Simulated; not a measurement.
Ca(CdSb)2 (space group P-3m1)

```yaml
crystal:
  lattice:
    - [4.63413, 0.00000, 0.00000]
    - [-2.31707, 4.01328, 0.00000]
    - [0.00000, 0.00000, 7.49041]
  atoms:
    - { symbol: Ca, position: [0.00000, 0.00000, 0.00000] }
    - { symbol: Cd, position: [0.33333, 0.66667, 0.62983] }
    - { symbol: Cd, position: [0.66667, 0.33333, 0.37017] }
    - { symbol: Sb, position: [0.33333, 0.66667, 0.23503] }
    - { symbol: Sb, position: [0.66667, 0.33333, 0.76497] }
```

Equation-of-state scan: isotropic scaling of the cell above, V₀ being its volume. The atoms relax within the cell's symmetry.

The numbers are results of PBEsol (plane waves to 420 eV, PAW, scalar-relativistic), not measurements. k mesh 12×12×6 (Γ-centred), Fermi-Dirac smearing 0.05 eV. E stands for the smeared free energy. Compression counts positive. With the shape held, the modulus is that of even scaling; a crystal free to change shape is softer. Ca(CdSb)2 was relaxed with its symmetry unable to fall. Spin-orbit coupling is left out, though Sb is heavy. ΔE is measured from the relaxed starting cell.

```
V (Å³/atom)  ΔE (meV/atom)
-----------  -------------
23.404            withheld
24.295                82.9
25.187                43.6
26.078                18.2
26.970                 4.3
27.861                 0.0
28.753                 3.8
29.645                14.3
30.536                30.5
31.428                51.5
32.319                76.4
```

Task: Fit a third-order Birch-Murnaghan form (E₀, V₀, B₀, B₀′ free) to the given rows and predict ΔE at V = 23.404.

Result: Least squares on the 10 given rows: ΔE = E₀ + (9V₀B₀/16)·y²·[2 + (B₀′ − 4)y], y = (V₀/V)^(2/3) − 1, with V₀ = 27.863 Å³/atom, B₀ = 45.16 GPa (160.2 GPa = 1 eV/Å³; the term in eV is multiplied by 1000), B₀′ = 4.53, E₀ = 0.00 meV/atom; root-mean-square residual 0.02 meV/atom. At 23.404 the fit gives 138.7 meV/atom; the calculation gives 138.6 meV/atom, so the extrapolation is off by 0.1 (+0.1 %). For the pressure the fit gives 11.7 GPa against the computed 11.7 GPa.

(Under strain, the slope of the energy per volume gives the stress and its curvature an elastic modulus.)
